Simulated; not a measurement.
As₂Pt in space group Pa-3 (No. 205; Pt on 4a, As on 8c) at seven volumes, plane-wave PAW r²SCAN, shape and atoms relaxed at each. One row is withheld.

```json
[
 {"V (Å³/atom)": "16.457", "P (GPa)": "18.23"},
 {"V (Å³/atom)": "17.000", "P (GPa)": "?"},
 {"V (Å³/atom)": "17.542", "P (GPa)": "5.01"},
 {"V (Å³/atom)": "18.085", "P (GPa)": "0.00"},
 {"V (Å³/atom)": "18.627", "P (GPa)": "-4.18"},
 {"V (Å³/atom)": "19.170", "P (GPa)": "-7.66"},
 {"V (Å³/atom)": "19.712", "P (GPa)": "-10.54"}
]
```

Problem. Fit the shown pressures and predict the withheld one.

Solution. Third-order Birch–Murnaghan: P = (3/2)B₀(x^(7/2) − x^(5/2))[1 + (3/4)(B′ − 4)(x − 1)] with x = (V₀/V)^(2/3). Least squares on the six rows gives V₀ = 18.084 Å³/atom, B₀ = 152.2 GPa, B′ = 5.07. At V = 17.000, x = 1.0421 and P = 11.01 GPa. The run itself gave 11.03 GPa.

Symmetry was held in the r²SCAN relaxation. The run is not spin-polarised. Spin–orbit coupling is left out wherever it is not named.

Potentials: the later of the program's two PAW sets.
